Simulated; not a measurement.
Input for the program (plane-wave DFT, PAW):

```yaml
crystal:
  lattice:
    - [3.8518429059, 0.0, 0.0]
    - [0.0, 3.8518429059, 0.0]
    - [0.0, 0.0, 4.0507241687]
  atoms:
    - { symbol: Li, position: [0.0, 0.0, 0.0] }
    - { symbol: Sr, position: [0.5, 0.5, 0.5] }
basis:
  ecutwfc: 420
kpoints:
  mp_grid: { grid: [12, 12, 10] }
hamiltonian:
  xc: pbesol
scf:
  occupations: { method: gaussian, width: 0.1 }
output:
  forces: true
  stress: true
  eigenvalues: true
```

It can be run as
```bash
dft run input.yaml --threads 1 --pin off --backend cpu --events-out ev --progress --plain --runs-dir out  # memory cap (--max-ram) not shown
```

Computed with an electronic-structure code, DFT PBEsol, scalar-relativistic, plane waves, PAW.

Abridged output:

```
Pseudopotentials: kind: paw
Pseudopotential: Li, paw, valence charge 3, recommended cutoff 420 eV (normal)
Pseudopotential: Sr, paw, valence charge 10, recommended cutoff 420 eV (normal)
Functional definition: PBEsol
Crystal: 2 atoms, lattice volume = 60.099 Å³
Basis set: ecut = 420 eV, 1189 PW (Γ), exchange–correlation on 54×54×60 points (8 copies of the dense FFT grid, shifted against one another)
Bands: 11, of which v1, the nominal top of the filled ones, is band 7 counted from 1 (6 counted from 0)
Symmetry: 16 space group operations
Space group: P4/mmm (ITA 123), of the structure as read, at distance tolerance 3.9e-5 Å
k-points: 168 of 1440
Initial density: superposition of atomic densities (neutral atoms: chi_scale 0, normalization atom), corrected by the library's trained network
Initial wavefunctions: pseudopotential atomic-orbital guess
Functional: x = pbesol(κ = 0.804, μ = 0.12345679), c = pbesol(β = 0.046)
SCF iter   1: F=—  HF=-3695.032772 eV  |F-HF|=—  |Δ(HF+E_count)|=         —  Δρ=1.47e-3  dr2=9.96e-4  ethr=1.77e-3  ⟨swp⟩=6.3  Hψ=14120  notcnv=0
SCF iter   2: F=—  HF=-3695.032642 eV  |F-HF|=—  |Δ(HF+E_count)|=   1.30e-4  Δρ=7.09e-4  dr2=4.10e-4  ethr=7.66e-6  ⟨swp⟩=2.2  Hψ=4230  notcnv=0
SCF iter   3: F=—  HF=-3695.032453 eV  |F-HF|=—  |Δ(HF+E_count)|=   1.89e-4  Δρ=1.58e-4  dr2=1.99e-5  ethr=3.15e-6  ⟨swp⟩=2.0  Hψ=2935  notcnv=0
SCF iter   4: F=—  HF=-3695.032449 eV  |F-HF|=—  |Δ(HF+E_count)|=   3.73e-6  Δρ=5.16e-5  dr2=1.38e-6  ethr=1.53e-7  ⟨swp⟩=2.7  Hψ=2695  notcnv=0
SCF iter   5: F=-3695.032449 eV  HF=-3695.032449 eV  |F-HF|=3.04e-10  |Δ(HF+E_count)|=   7.00e-8  Δρ=1.09e-5  dr2=7.39e-8  ethr=1.06e-8  ⟨swp⟩=1.5  Hψ=2054  notcnv=0
SCF iter   6: F=-3695.032449 eV  HF=-3695.032449 eV  |F-HF|=2.88e-10  |Δ(HF+E_count)|=   8.73e-9  Δρ=2.13e-6  dr2=2.35e-9  ethr=5.69e-10  ⟨swp⟩=4.2  Hψ=9029  notcnv=0
SCF 1 converged in 6 iterations: F = -3695.032449 eV  dr2 = 2.35e-9
SCF converged after 6 iterations
Free energy (F): -3695.032449 eV
Harris-Foulkes:  -3695.032449 eV  (|F-HF|=2.88e-10)
Internal energy: -3695.021273 eV  (E = F + TS)
E sigma→0 (E₀):  -3695.026861 eV
Entropy (-TS):   -0.011176 eV (-5.588 meV/atom)
Fermi energy:    5.260163 eV
--- Per-component energies (eV) ---
  E_band       = -205.648539
  E_kinetic    = 266.111244
  E_local      = -845.124825  (includes V_loc(G=0)·N_el)
  E_nonlocal   = 171.080165
  E_hartree    = 214.431338
  E_xc         = -180.814712
  E_vxc        = -173.349470  (∫ρ·V_xc dr)
  E_paw        = -2664.175739  (= ΣΔE_a)
  E_vpaw       = -53.228930  (= ΣTr[D̂ρ^β])
  E_aug_tail   = 0.000014  (compensation charges beyond the density's cutoff)
  E_ewald      = -656.663105
  E_core_change = 0.134347  (= ΣΔE_core)
  E_smearing   = -0.011176  (= −TS)
--- Forces (eV/Å), atoms counted from 1 ---
  atom   1  Li     0.00000000     0.00000000     0.00000000
  atom   2  Sr     0.00000000     0.00000000     0.00000000
--- Stress (GPa, compression-positive) ---
        3.814824       0.000000       0.000000
        0.000000       3.814824       0.000000
        0.000000       0.000000       3.045498
  P = ⅓ Tr σ = 3.5584 GPa (35.584 kbar)
--- Band table (eV; the first three rows and the last of 168) ---
  k-point 0: bands = ["-40.4780", "-30.5817", "-12.5432", "-12.5006", "-12.5006", "1.4316", "6.1311", "6.2236", "9.4625", "10.2670", "10.2670"]
  k-point 1: bands = ["-40.4780", "-30.5808", "-12.5626", "-12.4989", "-12.4989", "1.5378", "6.0479", "6.2719", "9.4604", "9.5884", "9.5884"]
  k-point 2: bands = ["-40.4780", "-30.5782", "-12.6129", "-12.4947", "-12.4947", "1.8409", "5.7586", "6.4062", "8.9641", "8.9641", "9.5971"]
  k-point 167: bands = ["-40.4770", "-30.5341", "-12.7393", "-12.7393", "-12.6602", "4.8443", "4.9774", "4.9774", "9.5458", "9.6483", "9.7727"]
```

The calculation finished and met its thresholds.

Cost: the PBEsol single point behind this (2 atoms in its input) needed 3 s on one thread (processor not recorded). The program was a development build.
